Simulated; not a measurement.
Input file:

```yaml
crystal:
  lattice:
    - [3.373893666, 0.0, 0.0]
    - [0.0, 3.373893666, 0.0]
    - [0.0, 0.0, 7.2833267931]
  atoms:
    - { symbol: Zr, position: [0.5, 0.5, 0.5] }
    - { symbol: Al, position: [0.5, 0.5, 0.0] }
    - { symbol: Ag, position: [0.0, 0.0, 0.7507676595] }
    - { symbol: Ag, position: [0.0, 0.0, 0.2492323405] }
basis:
  ecutwfc: 420
kpoints:
  mp_grid: { grid: [12, 12, 6] }
hamiltonian:
  xc: pbesol
scf:
  occupations: { method: gaussian, width: 0.1 }
output:
  forces: true
  stress: true
  eigenvalues: true
  populations: true
```

It can be run as
```bash
dft run input.yaml --threads 1 --pin off --backend cpu --events-out ev --progress --plain --runs-dir out  # memory cap (--max-ram) not shown
```

Theory: DFT PBEsol, scalar-relativistic, plane waves, PAW.

Part of what the program printed, abridged (iterations and final results):

```
SCF iter   1: F=—  HF=-19697.453888 eV  |F-HF|=—  |Δ(HF+E_count)|=         —  Δρ=6.85e-3  dr2=3.68e-2  ethr=1.77e-3  ⟨swp⟩=5.0  Hψ=12118  notcnv=0
SCF iter   2: F=—  HF=-19697.446359 eV  |F-HF|=—  |Δ(HF+E_count)|=   7.53e-3  Δρ=2.85e-3  dr2=9.44e-3  ethr=6.95e-5  ⟨swp⟩=2.5  Hψ=6615  notcnv=0
SCF iter   3: F=—  HF=-19697.444239 eV  |F-HF|=—  |Δ(HF+E_count)|=   2.12e-3  Δρ=1.29e-3  dr2=3.12e-3  ethr=1.78e-5  ⟨swp⟩=2.0  Hψ=3801  notcnv=0
SCF iter   4: F=—  HF=-19697.443529 eV  |F-HF|=—  |Δ(HF+E_count)|=   7.10e-4  Δρ=2.65e-4  dr2=1.70e-4  ethr=5.89e-6  ⟨swp⟩=2.0  Hψ=4577  notcnv=0
SCF iter   5: F=—  HF=-19697.443488 eV  |F-HF|=—  |Δ(HF+E_count)|=   4.11e-5  Δρ=6.33e-5  dr2=3.39e-6  ethr=3.20e-7  ⟨swp⟩=2.0  Hψ=5056  notcnv=0
SCF iter   6: F=—  HF=-19697.443500 eV  |F-HF|=—  |Δ(HF+E_count)|=   1.26e-5  Δρ=1.28e-5  dr2=1.49e-7  ethr=6.40e-9  ⟨swp⟩=2.0  Hψ=5048  notcnv=0
SCF iter   7: F=-19697.443500 eV  HF=-19697.443500 eV  |F-HF|=7.03e-9  |Δ(HF+E_count)|=   2.35e-8  Δρ=3.63e-6  dr2=1.20e-8  ethr=1.89e-10  ⟨swp⟩=6.2  Hψ=11938  notcnv=0
the search or the solves at the SCF's close seem to have found levels that the self-consistency loop had missed (the run counts 1). By its estimate they hold under 1e-12 electrons; where the run keeps them, the occupations were computed again with them
SCF 1 converged in 7 iterations: F = -19697.443500 eV  dr2 = 1.20e-8
SCF converged after 7 iterations
Free energy (F): -19697.443500 eV
Harris-Foulkes:  -19697.443500 eV  (|F-HF|=7.03e-9)
Internal energy: -19697.425555 eV  (E = F + TS)
E sigma→0 (E₀):  -19697.434527 eV
Entropy (-TS):   -0.017946 eV (-4.486 meV/atom)
Fermi energy:    12.355545 eV
--- Per-component energies (eV) ---
  E_band       = -765.620398
  E_kinetic    = 1400.585328
  E_local      = -6854.411459  (includes V_loc(G=0)·N_el)
  E_nonlocal   = 253.143679
  E_hartree    = 3011.140025
  E_xc         = -564.031470
  E_vxc        = -684.067120  (∫ρ·V_xc dr)
  E_paw        = -11020.630469  (= ΣΔE_a)
  E_vpaw       = -903.144503  (= ΣTr[D̂ρ^β])
  E_aug_tail   = 0.000599  (compensation charges beyond the density's cutoff)
  E_ewald      = -5924.052124
  E_core_change = 0.830338  (= ΣΔE_core)
  E_smearing   = -0.017946  (= −TS)
--- Forces (eV/Å), atoms counted from 1 ---
  atom   1  Zr     0.00000000     0.00000000     0.00000000
  atom   2  Al     0.00000000     0.00000000     0.00000000
  atom   3  Ag     0.00000000     0.00000000     0.50577693
  atom   4  Ag     0.00000000     0.00000000    -0.50577693
--- Stress (GPa, compression-positive) ---
      -11.668562       0.000000       0.000000
        0.000000     -11.668562       0.000000
        0.000000       0.000000     -10.037357
  P = ⅓ Tr σ = -11.1248 GPa (-111.248 kbar)
--- Band table (eV; the first three rows and the last of 112) ---
  k-point 0: bands = ["-79.9331", "-79.9330", "-43.4271", "-43.4224", "-43.3992", "-43.3992", "-43.3989", "-43.3989", "-36.8969", "-15.0046", "-14.7236", "-14.7236", "4.3030", "6.8396", "6.9221", "6.9262", "7.1709", "7.6972", "7.6972", "7.8384", "7.8384", "7.9522", "7.9949", "8.0602", "9.1536", "11.8369", "13.3414", "14.2850", "14.2850", "15.6131", "15.8747", "16.8372"]
  k-point 1: bands = ["-79.9331", "-79.9330", "-43.4268", "-43.4227", "-43.3991", "-43.3991", "-43.3989", "-43.3989", "-36.8969", "-15.0046", "-14.7236", "-14.7236", "4.3649", "6.6678", "6.9329", "6.9661", "7.1587", "7.6836", "7.6973", "7.6973", "7.8393", "7.8393", "7.9978", "8.0572", "9.6779", "11.8397", "13.2213", "14.2324", "14.2324", "15.6134", "15.6600", "17.0235"]
  k-point 2: bands = ["-79.9331", "-79.9330", "-43.4259", "-43.4236", "-43.3991", "-43.3991", "-43.3989", "-43.3989", "-36.8969", "-15.0046", "-14.7236", "-14.7236", "4.5139", "6.3008", "6.9590", "7.0490", "7.1298", "7.4124", "7.6974", "7.6974", "7.8410", "7.8410", "8.0047", "8.0502", "10.5881", "11.8454", "12.8277", "14.1380", "14.1380", "15.2900", "15.6139", "17.4648"]
  k-point 111: bands = ["-79.9321", "-79.9321", "-43.4227", "-43.4225", "-43.4102", "-43.4102", "-43.4102", "-43.4102", "-36.8490", "-15.0007", "-15.0007", "-14.9367", "6.6732", "6.7061", "6.9781", "6.9781", "7.4334", "7.4334", "7.5131", "7.8451", "8.4803", "8.4809", "10.4111", "10.4865", "10.4865", "11.8108", "13.0354", "13.5925", "13.5925", "13.9320", "14.4631", "14.4631"]
--- Löwdin populations: 4 sites ---
  site symbol q [e]
     0     Zr     11.8973
     1     Al      3.6386
     2     Ag     18.5577
     3     Ag     18.5577
  spilling = 0.006581 (of n_electrons = 53.000000)
```

The calculation finished and met its thresholds.

Timing: the PBEsol single point behind this (4 atoms in its input) took 13 s (wall time) on one thread (processor not recorded). The program was a development build.
